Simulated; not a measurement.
MgO (rock salt), relaxed with r²SCAN (plane waves, PAW): a = 4.2074 Å, b = 4.2074 Å, c = 4.2074 Å, α = 90.00°, β = 90.00°, γ = 90.00°.

```
Property                         Result
-------------------------------  ------
gap (eV)                           5.68
ΔH_f (eV/atom)                    -2.94
B₀ by P(V) fit (GPa)                166
electron conductivity mass (mₑ)    0.36
```

### Question
The same phase is relaxed and computed with PBE in the same code. What are the cell and these values now?

### Answer
a = b = c = 4.255 Å, α = β = γ = 90.00°.

- gap (eV): 4.46
- ΔH_f (eV/atom): -2.67
- B₀ by P(V) fit (GPa): 149
- electron conductivity mass (mₑ): 0.34

All cells were relaxed under the symmetry of their starts (and spin orders); stability against distortions was not tested throughout.

Potentials: the earlier of the program's two PAW sets.

The program is a plane-wave DFT code.

Formation energies count from the lowest solids of the elements computed at the same level, not from gases.
